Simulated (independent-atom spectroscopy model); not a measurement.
Simulated for a thin foil from relativistic binary-encounter-Bethe cross sections with tabulated yields, Coster-Kronig feeding and branching; no absorption or detector response. Only a fixed set of main lines is modelled (Kα, Kβ; from Sc Lℓ, Lη, Lα, Lβ1-4,6,15, Lγ1-3; from Gd Mα and Mβ, which are rough), and Siegbahn partners within 80 eV are merged at their weighted mean. Lines under 0.5 % are left out. Conditions: 80 keV beam, spectrum up to 10 keV.

**Question.** Every element of the compound shows at least one peak. Which elements are present, and in what ratio?

```tsv
energy (keV)	relative intensity
0.743	7.4
0.760	1.9
0.851	100.0
0.868	27.5
0.940	5.3
1.740	91.4
1.836	2.5
5.177	1.8
5.817	0.52
5.843	44.1
6.438	2.9
6.457	19.3
6.571	4.1
6.844	7.4
7.472	88.2
7.484	3.3
7.784	1.7
8.265	12.0
```

In this model the signal per atom, relative to the largest, is 1.00 for the peak at 0.851, 0.914 for the peak at 1.740, 0.883 for the peak at 5.843.

**Answer.** EuSi₂Ni₂. Assignments: 0.743 Ni Lℓ, 0.760 Ni Lη, 0.851 Ni Lα1,2, 0.868 Ni Lβ1, 0.940 Ni Lβ3,4, 1.740 Si Kα1,2, 1.836 Si Kβ1,3, 5.177 Eu Lℓ, 5.817 Eu Lη, 5.843 Eu Lα1,2, 6.438 Eu Lβ4, 6.457 Eu Lβ1, 6.571 Eu Lβ3, 6.844 Eu Lβ2,15, 7.472 Ni Kα1,2, 7.484 Eu Lγ1, 7.784 Eu Lγ2,3, 8.265 Ni Kβ1,3. Intensity over signal per atom gives Ni 100.0/1.00 ≈ 100, Si 91.4/0.914 ≈ 100, Eu 44.1/0.883 ≈ 50, in the ratio 2 : 2 : 1.
